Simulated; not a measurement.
Sn3SeS2: phonons across the zone

The calculation used DFT PBE, scalar-relativistic, plane waves, PAW. Settings: 420 eV plane-wave cutoff, Γ-centred 12×12×4 mesh, fixed occupations. No spin polarisation. Phonons by linear response, acoustic sum rule imposed.

Relaxed structure:
```
Sn Se S
1.0
     4.18688    0.00000    0.00000
    -2.09344    3.62594    0.00000
     0.00000    0.00000   10.24820
Sn Se S
3 1 2
Cartesian
  2.0934 1.2086 8.4475
  0.0000 0.0000 5.1241
  0.0000 2.4173 1.8007
  0.0000 0.0000 0.0000
  0.0000 2.4173 6.7866
  2.0934 1.2086 3.4616
```

It was reached by relaxing an invented guess, and it needn't be the stable form of this composition. Spin–orbit coupling is left out, which matters for heavy elements. The q mesh is coarse, so values between its points are rough.

Force constants from linear response on a 2×2×1 q mesh.

(1) Is the structure dynamically stable on this mesh?

(2) Give the frequencies (cm⁻¹; i marks imaginary ones) at the irreducible q points, in fractions of the reciprocal vectors, the Γ row without the LO field.

Results:

(1) No: at q = (0.000, 0.000, 0.000) a mode is imaginary, 46i cm⁻¹.

(2)
| q | star | frequencies |
| --- | --- | --- |
| 0.000 0.000 0.000 | 1 | 46i 46i 43i 0 0 0 52 52 56 56 105 112 130 130 170 170 174 216 |
| 0.000 -0.500 0.000 | 3 | 46i 28i 23i 54 57 63 64 65 66 90 117 118 129 138 156 158 161 197 |

Run time: a run of the PBE phonon calculation behind this took 9.5 min of wall time on 4 threads of Intel Xeon 6975P-C (Granite Rapids), with a peak memory of 4.8 GiB. Command: `dft run input.yaml --threads 4 --pin off --max-ram 8192MiB --backend cpu --events-out ev --progress --plain --runs-dir out`. The host was shared, so the time is rough. The program was a development build.
